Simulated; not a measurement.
Ta₂O₅ in space group Pccm (No. 49), with atoms almost on the sites of the more symmetric Pmmm (No. 47), at seven volumes, plane-wave PAW r²SCAN, shape and atoms relaxed at each. One row is withheld.

```tsv
V (Å³/atom)	P (GPa)	gap on the k-mesh (eV)
11.868	24.98	0.77
12.260	15.23	0.71
12.651	6.98	0.67
13.042	0.00	0.64
13.433	-5.90	0.62
13.825	-10.84	0.62
14.216	?	?
```

**Question.** Fit the shown pressures and predict the withheld one.

**Answer.** P = (3/2)B₀(x^(7/2) − x^(5/2))[1 + (3/4)(B′ − 4)(x − 1)] with x = (V₀/V)^(2/3). Least squares on the six rows gives V₀ = 13.043 Å³/atom, B₀ = 213 GPa, B′ = 4.59. At V = 14.216, x = 0.9442 and P = -15.06 GPa. The run itself gave -14.98 GPa.

**Question.** Do the same for the gap.

**Answer.** A parabola in y = ln(V/V₀) gives E_g = 0.64 + (-0.7)y + (7)y² eV; at y = 0.0861 that is 0.63 eV. The run gave 0.64 eV.

The workflow started from an entry of the Crystallography Open Database (COD), which files the formula under space group No. 49. The relaxed cell keeps that structure but is so close to Pmmm that the two largest volumes are assigned to Pmmm. Its standing as an ambient phase is unchecked. Symmetry was held in the r²SCAN relaxation; whether a distortion lowers the energy is not shown. The run is not spin-polarised. Scalar-relativistic: spin–orbit coupling is off unless named, which matters more the heavier the elements.

Potentials: the later of the program's two PAW sets.
